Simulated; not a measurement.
This TiBrF4 structure is the end of a relaxation. The cell was found from a structure generator's guess, not taken from experiment.

Method: DFT PBE, scalar-relativistic, plane waves, PAW. Cutoff 420 eV, Γ-centred mesh, Gaussian smearing, collinear spin.

```
CELL_PARAMETERS angstrom
3.54850 0.00000 0.00000
-1.77425 3.07309 0.00000
0.00000 0.00000 9.26768
ATOMIC_POSITIONS crystal
Ti 0.00000 0.00000 0.50000
Br 0.00000 0.00000 0.00000
F 0.33333 0.66667 0.61826
F 0.33333 0.66667 0.38174
F 0.66667 0.33333 0.61826
F 0.66667 0.33333 0.38174
```

Formation energies are uncorrected and refer to the elements' standard structures at the same level (F₂ as a molecule). The references include crystalline Br.

**Question.** Find its symmetry and describe it.

**Answer.** P6/mmm (No. 191). Conventional cell: a = 3.548 Å, c = 9.268 Å. Around Ti lie 12 F at 2.32 Å; around Br lie 6 Br at 3.55 Å (long contacts); F is surrounded by 3 F at 2.05 Å, 1 F at 2.19 Å and 3 Ti at 2.32 Å.

**Question.** How far does it lie from the elements in energy?

**Answer.** −1.46 eV/atom.

**Question.** Is it a metal?

**Answer.** Yes, bands cross the Fermi level on the 12×12×4 mesh.

**Question.** Which magnetic moments does it keep?

**Answer.** 0.09 μB per atom net, the space between the atoms included; by site: Br 0.5 μB.

**Question.** From what recipe could a structure generator have reached it?

**Answer.** One such recipe: species swapped into a database cell of ZrTiB4 (P6/mmm, No. 191). Other recipes can lead to the same cell.

The last run used collinear spin, a 12×12×4 mesh (in the run's order of axes) for its 6-atom cell and Gaussian smearing of 0.10 eV. No dispersion correction is applied, so the spacing and binding between layers, chains or molecules are poorly described. The reference form of Br is held partly by dispersion forces, which this level lacks. Another magnetic order may lie lower. Symmetry constrained the relaxation, so the result can be a saddle point. Another cell of TiBrF4 relaxed alike but without spin, in P4/mmm, lies 1.10 eV/atom lower, so this cell isn't the stable form at this level.

Wall times with 6 atoms in the input, where recorded: PBE single point, 13 s; PBE cell relaxation (3 runs), 44 s to 8.6 min each. They ran on one thread of Arm Neoverse V1. Launch command: `dft run input.yaml --threads 1 --pin off --max-ram 2560MiB --backend cpu --events-out ev --progress --plain --runs-dir out`. This isn't a like-for-like benchmark. The hosts were shared, and the program was a development build.
